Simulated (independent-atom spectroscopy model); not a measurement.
# X-ray optical constants of BaPdI₄O₁₂

Material: BaPdI₄O₁₂, density 4.87 g/cm³ (from a DFT-relaxed cell). With n = 1 − δ + iβ, δ and β are computed by summing Henke factors over the formula unit; they are rough near edges. The attenuation length counts photoabsorption alone, and no critical angle is given where β exceeds 0.3 δ.

| hν (eV) | δ | β | attenuation length (μm) | critical angle (°) |
| --- | --- | --- | --- | --- |
| 67.3 | 2.967e-02 | 4.272e-02 | 0.0343 | – |
| 183.3 | 1.319e-02 | 1.911e-03 | 0.282 | 9.31 |
| 522 | 1.143e-03 | 4.854e-04 | 0.389 | – |
| 1240 | 4.912e-04 | 1.986e-04 | 0.401 | – |
| 1486.7 | 3.596e-04 | 1.110e-04 | 0.598 | – |
| 2293.2 | 1.558e-04 | 2.586e-05 | 1.66 | 1.01 |
| 22162.9 | 1.764e-06 | 3.091e-08 | 144 | 0.108 |

The total electron density is 1.27 per Å³.
